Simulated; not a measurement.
A run. Input:

Input:
```yaml
crystal:
  lattice:
    - [3.9708313998, 0.0, 0.0]
    - [-1.9854156999, 3.4388408664, 0.0]
    - [0.0, 0.0, 5.53437]
  atoms:
    - { symbol: In, position: [0.0, 0.0, 0.0] }
    - { symbol: In, position: [0.0, 0.0, 0.5] }
    - { symbol: P, position: [0.3333333333, 0.6666666667, 0.25] }
    - { symbol: P, position: [0.6666666667, 0.3333333333, 0.75] }
kpoints:
  mp_grid: { grid: [7, 7, 5] }
basis: { xc_grid: 2 }
hamiltonian:
  xc: pbe
  pseudopotentials: { kind: paw }
scf:
  occupations: { method: gaussian, width: 0.05 }
relax:
  f_tol: 0.02
  max_steps: 150
  cell: {}
output: { eigenvalues: true }
```

Output (shortened):

```
Pseudopotential: In, paw, valence charge 13
Pseudopotential: P, paw, valence charge 5
Functional definition: PBE
Crystal: 4 atoms, lattice volume = 75.572 Å³
Basis set: ecut = 420 eV, 1507 PW (Γ), exchange–correlation on 54×54×80 points (8 copies of the dense FFT grid, shifted against one another)
Bands: 22, of which v1, the nominal top of the filled ones, is band 18 counted from 1 (17 counted from 0)
Symmetry: 24 space group operations
Space group: P63/mmc (ITA 194), of the structure as read, at distance tolerance 4.2e-5 Å
k-points: 24 of 245
SCF 1 converged in 6 iterations: F = -12705.515651 eV  dr2 = 9.91e-8
relax step   1: F+E_penalty+E_count = -12705.51565141 eV  Δ(F+E_penalty+E_count) = +0.000e0 eV  max|allowed force component| = 2.961e-16 eV/Å  Δτ_max = 0.0000 Å  P = +17.523 GPa  Ω = 75.572 Å³  (6 SCF iters, dr2 threshold 1.00e-7 eV, accepted)
Crystal: 4 atoms, lattice volume = 80.925 Å³
Basis set: ecut = 420 eV, 1567 PW (Γ), exchange–correlation on 54×54×80 points (8 copies of the dense FFT grid, shifted against one another)
SCF 2 converged in 6 iterations: F = -12706.180280 eV  dr2 = 2.11e-7
relax step   2: F+E_penalty+E_count = -12706.18028006 eV  Δ(F+E_penalty+E_count) = -6.646e-1 eV  max|allowed force component| = 1.480e-16 eV/Å  Δτ_max = 0.0000 Å  P = +8.178 GPa  Ω = 80.925 Å³  energy of the carried Pulay correction = -1.926e-3 eV  (6 SCF …
Crystal: 4 atoms, lattice volume = 84.417 Å³
Basis set: ecut = 420 eV, 1677 PW (Γ), exchange–correlation on 54×54×80 points (8 copies of the dense FFT grid, shifted against one another)
SCF 3 converged in 6 iterations: F = -12706.526517 eV  dr2 = 9.08e-8
relax step   3: F+E_penalty+E_count = -12706.52651662 eV  Δ(F+E_penalty+E_count) = -3.462e-1 eV  max|allowed force component| = 3.654e-16 eV/Å  Δτ_max = 0.0000 Å  P = +3.209 GPa  Ω = 84.417 Å³  energy of the carried Pulay correction = -3.154e-3 eV  (6 SCF …
Crystal: 4 atoms, lattice volume = 86.101 Å³
Basis set: ecut = 420 eV, 1725 PW (Γ), exchange–correlation on 54×54×80 points (8 copies of the dense FFT grid, shifted against one another)
SCF 4 converged in 6 iterations: F = -12706.711052 eV  dr2 = 1.06e-7
relax step   4: F+E_penalty+E_count = -12706.71105244 eV  Δ(F+E_penalty+E_count) = -1.845e-1 eV  max|allowed force component| = 1.064e-16 eV/Å  Δτ_max = 0.0000 Å  P = +0.767 GPa  Ω = 86.101 Å³  energy of the carried Pulay correction = -3.782e-3 eV  (6 SCF …
Crystal: 4 atoms, lattice volume = 84.829 Å³
Basis set: ecut = 420 eV, 1631 PW (Γ), exchange–correlation on 54×54×80 points (8 copies of the dense FFT grid, shifted against one another)
SCF 5 converged in 6 iterations: F = -12706.776615 eV  dr2 = 8.55e-9
relax step   5: F+E_penalty+E_count = -12706.77661540 eV  Δ(F+E_penalty+E_count) = -6.556e-2 eV  max|allowed force component| = 1.989e-16 eV/Å  Δτ_max = 0.0000 Å  P = +0.791 GPa  Ω = 84.829 Å³  energy of the carried Pulay correction = -3.490e-3 eV  (6 SCF …
Crystal: 4 atoms, lattice volume = 85.792 Å³
Basis set: ecut = 420 eV, 1689 PW (Γ), exchange–correlation on 54×54×80 points (8 copies of the dense FFT grid, shifted against one another)
SCF 6 converged in 6 iterations: F = -12706.782911 eV  dr2 = 6.95e-10
relax step   6: F+E_penalty+E_count = -12706.78291105 eV  Δ(F+E_penalty+E_count) = -6.296e-3 eV  max|allowed force component| = 2.729e-16 eV/Å  Δτ_max = 0.0000 Å  P = +0.206 GPa  Ω = 85.792 Å³  energy of the carried Pulay correction = -3.773e-3 eV  (6 SCF …
Crystal: 4 atoms, lattice volume = 86.068 Å³
Basis set: ecut = 420 eV, 1691 PW (Γ), exchange–correlation on 54×54×80 points (8 copies of the dense FFT grid, shifted against one another)
SCF 7 converged in 6 iterations: F = -12706.783128 eV  dr2 = 7.02e-11
relax step   7: F+E_penalty+E_count = -12706.78312787 eV  Δ(F+E_penalty+E_count) = -2.168e-4 eV  max|allowed force component| = 3.053e-16 eV/Å  Δτ_max = 0.0000 Å  P = -0.077 GPa  Ω = 86.068 Å³  energy of the carried Pulay correction = -3.866e-3 eV  (6 SCF …
Crystal: 4 atoms, lattice volume = 85.986 Å³
SCF 8 converged in 6 iterations: F = -12706.783179 eV  dr2 = 2.55e-12
relax step   8: F+E_penalty+E_count = -12706.78317931 eV  Δ(F+E_penalty+E_count) = -5.144e-5 eV  max|allowed force component| = 1.342e-16 eV/Å  Δτ_max = 0.0000 Å  P =  0.000 GPa  Ω = 85.986 Å³  energy of the carried Pulay correction = -3.839e-3 eV  (6 SCF …
Crystal: 4 atoms, lattice volume = 85.986 Å³
Basis set: ecut = 420 eV, 1691 PW (Γ), exchange–correlation on 54×54×90 points (8 copies of the dense FFT grid, shifted against one another)
SCF 9 converged in 6 iterations: F = -12706.808722 eV  dr2 = 4.60e-12
relax step   9: F+E_penalty+E_count = -12706.80872247 eV  Δ(F+E_penalty+E_count) = -2.554e-2 eV  max|allowed force component| = 1.064e-16 eV/Å  Δτ_max = 0.0000 Å  P = +0.436 GPa  Ω = 85.986 Å³  stress off target by 1.20e0 GPa  SCF on the basis re-selected at …
Crystal: 4 atoms, lattice volume = 86.369 Å³
SCF 10 converged in 4 iterations: F = -12706.811005 eV  dr2 = 3.51e-7
relax step  10: F+E_penalty+E_count = -12706.81100492 eV  Δ(F+E_penalty+E_count) = -2.282e-3 eV  max|allowed force component| = 3.099e-16 eV/Å  Δτ_max = 0.0000 Å  P = +0.053 GPa  Ω = 86.369 Å³  energy of the carried Pulay correction = -1.095e-4 eV  (4 SCF …
Crystal: 4 atoms, lattice volume = 86.416 Å³
SCF 11 converged in 6 iterations: F = -12706.811054 eV  dr2 = 8.14e-12
relax step  11: F+E_penalty+E_count = -12706.81105360 eV  Δ(F+E_penalty+E_count) = -4.868e-5 eV  max|allowed force component| = 1.850e-16 eV/Å  Δτ_max = 0.0000 Å  P = +0.001 GPa  Ω = 86.416 Å³  energy of the carried Pulay correction = -1.233e-4 eV  (6 SCF …
Crystal: 4 atoms, lattice volume = 86.416 Å³
SCF 12 converged in 8 iterations: F = -12706.811187 eV  dr2 = 2.07e-16
relax step  12: F+E_penalty+E_count = -12706.81118660 eV  Δ(F+E_penalty+E_count) = -1.330e-4 eV  max|allowed force component| = 1.110e-16 eV/Å  Δτ_max = 0.0000 Å  P =  0.000 GPa  Ω = 86.416 Å³  stress off target by 1.14e-2 GPa  SCF on the basis re-selected at …
SCF converged after 8 iterations
Stability not checked: this state was not tested for a lower state beside it, because too few of the mixer's solves of this state at the end of the SCF gave a …
Free energy (F): -12706.811187 eV
Harris-Foulkes:  -12706.811187 eV  (|F-HF|=1.82e-12)
Internal energy: -12706.810172 eV  (E = F + TS)
E sigma→0 (E₀):  -12706.810679 eV
Entropy (-TS):   -0.001014 eV (-0.254 meV/atom)
Fermi energy:    9.098972 eV
--- Per-component energies (eV) ---
  E_band       = -35.557881
  E_kinetic    = 623.204480
  E_local      = -2454.939918  (includes V_loc(G=0)·N_el)
  E_nonlocal   = 803.267952
  E_hartree    = 967.380501
  E_xc         = -551.950537
  E_vxc        = -318.188179  (∫ρ·V_xc dr)
  E_paw        = -9449.834352  (= ΣΔE_a)
  E_vpaw       = -623.663275  (= ΣTr[D̂ρ^β])
  E_aug_tail   = 0.000059  (compensation charges beyond the density's cutoff)
  E_ewald      = -2643.938357
  E_smearing   = -0.001014  (= −TS)
  E_closure    =  0.000000  (closes the sum)
  Σ components = -12706.811187   (vs F -12706.811187, Δ=0.00e0)
--- Forces (eV/Å), atoms counted from 1 ---
  atom   1  In     0.00000000     0.00000000     0.00000000
  atom   2  In     0.00000000     0.00000000     0.00000000
  atom   3  P      0.00000000     0.00000000     0.00000000
  atom   4  P      0.00000000     0.00000000     0.00000000
  max |Σ_I F_I| component: 1.85e-17 eV/Å
--- Stress (GPa, compression-positive) ---
       -0.005891       0.000000       0.000000
        0.000000      -0.005891       0.000000
        0.000000       0.000000       0.011409
  P = ⅓ Tr σ = -0.0001 GPa (-0.001 kbar)
--- Band table (eV; the first three rows and the last of 24) ---
  k-point 0: bands = ["-5.4426", "-5.3481", "-5.3481", "-5.2604", "-5.2604", "-5.2501", "-5.2501", "-5.1553", "-5.1553", "-5.1357", "-2.9766", "-1.0998", "2.2294", "8.3552", "8.6863", "8.6863", "9.0026", "9.2748", "9.2748", "11.5039", "13.8693", "13.8693"]
  k-point 1: bands = ["-5.4122", "-5.3366", "-5.3366", "-5.2657", "-5.2657", "-5.2444", "-5.2444", "-5.1678", "-5.1678", "-5.1640", "-2.8643", "-1.4170", "2.7534", "7.0550", "8.7521", "8.7521", "9.2310", "9.2310", "10.1132", "11.5412", "13.8274", "13.8274"]
  k-point 2: bands = ["-5.3337", "-5.3092", "-5.3092", "-5.2821", "-5.2821", "-5.2390", "-5.2268", "-5.2268", "-5.1975", "-5.1975", "-2.5326", "-2.0119", "3.9581", "5.4555", "8.9172", "8.9172", "9.1019", "9.1019", "11.1003", "11.5246", "13.8292", "13.8292"]
  k-point 23: bands = ["-5.4481", "-5.4073", "-5.3141", "-5.2880", "-5.2799", "-5.2292", "-5.2140", "-5.1902", "-5.1885", "-5.1628", "-0.3308", "-0.1211", "3.0887", "3.6008", "5.2531", "5.3369", "7.8475", "8.5769", "9.7224", "10.8848", "12.1324", "12.2124"]
--- Relaxed structure (10 steps of the walk, 10 accepted, 2 SCFs on fresh bases) ---
  F+E_penalty+E_count = -12706.81118660 eV   max|allowed force component| = 1.110e-16 eV/Å   (the final SCF, on the basis selected at the relaxed cell)
  cell:  # Å, volume = 86.4159 Å³
    - [3.8745206074224283, 0.0, 0.0]
    - [-1.9372603037112142, 3.3554332735141377, 0.0]
    - [0.0, 0.0, 6.647020797606829]
  atoms:
    - { symbol: In, position: [0.0, 0.0, 0.0] }
    - { symbol: In, position: [0.0, 0.0, 0.49999999999999994] }
    - { symbol: P, position: [0.3333333333333333, 0.6666666666666666, 0.24999999999999997] }
    - { symbol: P, position: [0.6666666666666666, 0.3333333333333333, 0.75] }
```

Cost: very roughly 25 core-seconds on shared cores.

Space group P6_3/mmc (NiAs type). The start of the workflow was typed in or built on a structure type; neither database checked (COD, Materials Project) lists it. It is not the phase usual at ambient conditions (space group No. 216). Symmetry was held in the PBE relaxation; whether a distortion lowers the energy is not shown. Spin–orbit coupling is left out wherever it is not named.

Potentials: the later of the program's two PAW sets.

The program is a plane-wave DFT code.
